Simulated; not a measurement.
## Computed properties of TeO2

TeO2:
```
TeO2
1.0
    4.84474     0.00000     0.00000
    0.00000     4.84474     0.00000
    0.00000     0.00000     7.70328
Te O
4 8
Direct
  0.97008   0.97008   0.50000
  0.52992   0.47008   0.75000
  0.02992   0.02992   0.00000
  0.47008   0.52992   0.25000
  0.73800   0.86113   0.31598
  0.63887   0.23800   0.56598
  0.26200   0.13887   0.81598
  0.36113   0.76200   0.06598
  0.23800   0.63887   0.43402
  0.13887   0.26200   0.18402
  0.76200   0.36113   0.93402
  0.86113   0.73800   0.68402
```

Space group P4_12_12 (No. 92); conventional cell a = 4.8447 Å, b = 4.8447 Å, c = 7.7033 Å, α = 90.00°, β = 90.00°, γ = 90.00°.

Method: DFT-r²SCAN with PAW potentials. Structure relaxed to zero pressure with the same functional. Other levels are named where they apply.

### Cell and energy

- Volume per atom: 15.07 Å³
- Density: 5.86 g/cm³
- Formation energy from the elements (no fitted shifts): -1.03 eV/atom

### Electronic structure

* **Band gap**: 3.43 eV (indirect)
* **Valence-band maximum**: on the Γ–X line, 69 % of the way from Γ
* **Conduction-band minimum**: on the M–Γ line, 50 % of the way from M (4 equivalent valleys)
* **Smallest direct gap on the standard path**: 3.50 eV
* **Electron effective mass**: 0.81, 0.98, 1.3 mₑ (principal values)
* **Hole effective mass**: 1.2, 3.0, 6.9 mₑ (principal values)
* **HSE06 gap on the r²SCAN cell**: 4.16 eV
* **Gap with spin–orbit coupling**: 3.34 eV

### Mechanics

- Bulk modulus (Birch–Murnaghan fit): 39.5 GPa
- Pressure derivative B′: 7.8

### Charges

Bader charges: Te +2.47, O -1.24 e

The first step of the workflow began from a Materials Project structure, measured or hypothetical; the Crystallography Open Database files this formula in space group No. 92, but the cells were not matched. Its standing as an ambient phase is unchecked. The r²SCAN relaxation kept the symmetry of its start; its stability against distortions is not shown here. The references are the lowest solids computed at this level, not always the standard phases (solids in place of the gases). Spin–orbit coupling is left out wherever it is not named.

Potentials: the later of the program's two PAW sets.
